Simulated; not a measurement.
Sensitivity of the gradients in CdSe with Sn replacing Cd to the input

This input was run with an electronic-structure code:

```yaml
crystal:
  lattice:
    - [8.6, 0.0, 0.0]
    - [-4.3, 7.4478184726, 0.0]
    - [0.0, 0.0, 14.04]
  atoms:
    - { symbol: Sn, position: [0.1666666666, 0.3333333334, 0.0] }
    - { symbol: Cd, position: [0.1666666666, 0.3333333334, 0.5] }
    - { symbol: Cd, position: [0.1666666666, 0.8333333334, 0.0] }
    - { symbol: Cd, position: [0.1666666666, 0.8333333334, 0.5] }
    - { symbol: Cd, position: [0.6666666666, 0.3333333334, 0.0] }
    - { symbol: Cd, position: [0.6666666666, 0.3333333334, 0.5] }
    - { symbol: Cd, position: [0.6666666666, 0.8333333334, 0.0] }
    - { symbol: Cd, position: [0.6666666666, 0.8333333334, 0.5] }
    - { symbol: Cd, position: [0.3333333334, 0.1666666666, 0.25] }
    - { symbol: Cd, position: [0.3333333334, 0.1666666666, 0.75] }
    - { symbol: Cd, position: [0.3333333334, 0.6666666666, 0.25] }
    - { symbol: Cd, position: [0.3333333334, 0.6666666666, 0.75] }
    - { symbol: Cd, position: [0.8333333334, 0.1666666666, 0.25] }
    - { symbol: Cd, position: [0.8333333334, 0.1666666666, 0.75] }
    - { symbol: Cd, position: [0.8333333334, 0.6666666666, 0.25] }
    - { symbol: Cd, position: [0.8333333334, 0.6666666666, 0.75] }
    - { symbol: Se, position: [0.1666666666, 0.3333333334, 0.1925] }
    - { symbol: Se, position: [0.1666666666, 0.3333333334, 0.6925] }
    - { symbol: Se, position: [0.1666666666, 0.8333333334, 0.1925] }
    - { symbol: Se, position: [0.1666666666, 0.8333333334, 0.6925] }
    - { symbol: Se, position: [0.6666666666, 0.3333333334, 0.1925] }
    - { symbol: Se, position: [0.6666666666, 0.3333333334, 0.6925] }
    - { symbol: Se, position: [0.6666666666, 0.8333333334, 0.1925] }
    - { symbol: Se, position: [0.6666666666, 0.8333333334, 0.6925] }
    - { symbol: Se, position: [0.3333333334, 0.1666666666, 0.4425] }
    - { symbol: Se, position: [0.3333333334, 0.1666666666, 0.9425] }
    - { symbol: Se, position: [0.3333333334, 0.6666666666, 0.4425] }
    - { symbol: Se, position: [0.3333333334, 0.6666666666, 0.9425] }
    - { symbol: Se, position: [0.8333333334, 0.1666666666, 0.4425] }
    - { symbol: Se, position: [0.8333333334, 0.1666666666, 0.9425] }
    - { symbol: Se, position: [0.8333333334, 0.6666666666, 0.4425] }
    - { symbol: Se, position: [0.8333333334, 0.6666666666, 0.9425] }
kpoints:
  mp_grid: { grid: [4, 4, 3] }
scf:
  occupations: { method: fermi_dirac, width: 0.01 }
  convergence: { dr2_threshold: 1.0e-05 }
hamiltonian:
  xc: pbe
  pseudopotentials: { kind: paw }
output:
  forces: true
  stress: true
  populations: true
  efg: { quadrupole_moments_barn: { Sn: -0.132 }, contact_densities: true }
```

The quadrupole moment typed for Sn is that of the 23.9 keV Mössbauer state of ¹¹⁹Sn; the ground state has I = 1/2 and no quadrupole moment.

It converged. Of its output the block on the nuclei alone is shown, without the SCF iterations, energies, forces and stress (one atom of each set, the first 14 sets):

```
--- PAW observables at the nuclei: V_zz in 10²¹ V/m², potentials from the cell's mean, atoms counted from 1 ---
  atom   1  Sn V_zz =    +4.431525   η = 0.0000   by run symmetry: allowed   C_q = -14.1443 MHz
            electrostatic potential = -8170.231104 V   contact ρ = 1236477.432489 e/Å³
  atom   2  Cd V_zz =    +3.215549   η = 0.0000   by run symmetry: allowed
            electrostatic potential = -7704.387957 V   contact ρ = 1035911.069279 e/Å³
  atom   3  Cd V_zz =    +2.383194   η = 0.6386   by run symmetry: allowed
            electrostatic potential = -7704.252161 V   contact ρ = 1035912.163842 e/Å³
  atom   4  Cd V_zz =    +3.096617   η = 0.0051   by run symmetry: allowed
            electrostatic potential = -7704.400158 V   contact ρ = 1035911.422528 e/Å³
  atom   9  Cd V_zz =    +2.472677   η = 0.2352   by run symmetry: allowed
            electrostatic potential = -7704.301492 V   contact ρ = 1035911.248275 e/Å³
  atom  10  Cd V_zz =    +3.823943   η = 0.0347   by run symmetry: allowed
            electrostatic potential = -7704.333789 V   contact ρ = 1035911.393835 e/Å³
  atom  15  Cd V_zz =    +2.614642   η = 0.0000   by run symmetry: allowed
            electrostatic potential = -7704.337561 V   contact ρ = 1035911.135275 e/Å³
  atom  16  Cd V_zz =    +3.262651   η = 0.0000   by run symmetry: allowed
            electrostatic potential = -7704.368294 V   contact ρ = 1035911.488827 e/Å³
  atom  17  Se V_zz =    +0.401412   η = 0.0000   by run symmetry: allowed
            electrostatic potential = -4709.905740 V   contact ρ = 262881.835371 e/Å³
  atom  18  Se V_zz =    -1.740413   η = 0.0000   by run symmetry: allowed
            electrostatic potential = -4709.994186 V   contact ρ = 262876.795875 e/Å³
  atom  19  Se V_zz =    -1.442625   η = 0.3017   by run symmetry: allowed
            electrostatic potential = -4709.960836 V   contact ρ = 262876.892783 e/Å³
  atom  20  Se V_zz =    -1.752666   η = 0.2732   by run symmetry: allowed
            electrostatic potential = -4710.026960 V   contact ρ = 262877.038315 e/Å³
  atom  25  Se V_zz =    -1.084517   η = 0.0203   by run symmetry: allowed
            electrostatic potential = -4710.044288 V   contact ρ = 262877.143608 e/Å³
  atom  26  Se V_zz =    -2.602518   η = 0.7776   by run symmetry: allowed
            electrostatic potential = -4709.933801 V   contact ρ = 262883.493271 e/Å³
```

(1) Can these gradients be trusted, and how do they compare with a run on standard settings?

Answers

(1) Not as converged values. Against the standard input the change is `kpoints.mp_grid.grid`: [3, 3, 2] → [4, 4, 3]; `scf.convergence.dr2_threshold`: not typed → 1e-05. A site carries the number of its first atom; V_zz in 10²¹ V/m².

| site | atom | V_zz standard | η standard | V_zz here | η here |
| --- | --- | --- | --- | --- | --- |
| Sn | 1 | 4.39 | 0.00 | 4.43 | 0.00 |
| Cd3 | 3 | 2.38 | 0.68 | 2.38 | 0.64 |
| Cd10 | 10 | 3.87 | 0.04 | 3.82 | 0.03 |
| Cd15 | 15 | 2.66 | 0.00 | 2.61 | 0.00 |
| Se17 | 17 | 0.55 | 0.00 | 0.40 | 0.00 |
| Se18 | 18 | -1.57 | 0.00 | -1.74 | 0.00 |
| Se19 | 19 | -1.26 | 0.37 | -1.44 | 0.30 |
| Se20 | 20 | -1.61 | 0.31 | -1.75 | 0.27 |
| Se25 | 25 | -0.91 | 0.02 | -1.08 | 0.02 |
| Se26 | 26 | -2.59 | 0.88 | -2.60 | 0.78 |
| Se31 | 31 | -1.09 | 0.00 | -1.26 | 0.00 |
| Se32 | 32 | -2.01 | 0.00 | -2.21 | 0.00 |

The largest change of V_zz is on Se32, from -2.01 to -2.21. In per cent, |V_zz| changes by +1 on Sn, -2 to 0 on Cd, 0 to +10 on Se (all sites that start above 2). The table leaves out 4 of the 16 sites, with |V_zz| up to 3.30; their tensors move by 0.05 at most along any direction. The statements above cover all sites. SCF iterations: 13 and 13. New warnings: force scf threshold loose, stress scf threshold loose. In the changed run the SCF threshold is loose, so its values aren't converged ones.

On the reference run: The run isn't spin-polarised, and a state with spin may lie lower. The defect repeats with the cell of 32 atoms, so it feels its images: sites between two images don't show the values beside a lone defect, and zeros or small values of η there can come from the images' arrangement. Cd and Se carry a gradient in the pure host already, so the values there aren't the defect's effect alone. The defect cell has no gap above 0.1 eV on its mesh, so the values can hang on the smearing and the k-mesh. Without spin–orbit coupling (the program notes it for Cd and Sn) the gradients can shift by some per cent, and by up to a factor of two, as the program warns. The neighbours have not yet relaxed around the defect (largest force 1.3 eV/Å), so a real crystal will differ.

Of two timed runs behind this (inputs of 32 atoms), the shorter needed 1.9 min of wall time and the longer 3.7 min, on 4 threads of Arm Neoverse V2. Launch command: `dft run input.yaml --threads 4 --pin off --max-ram 8192MiB --backend cpu --events-out ev --progress --plain --runs-dir out`. The machines were shared, so the times are rough. The program was a development build.
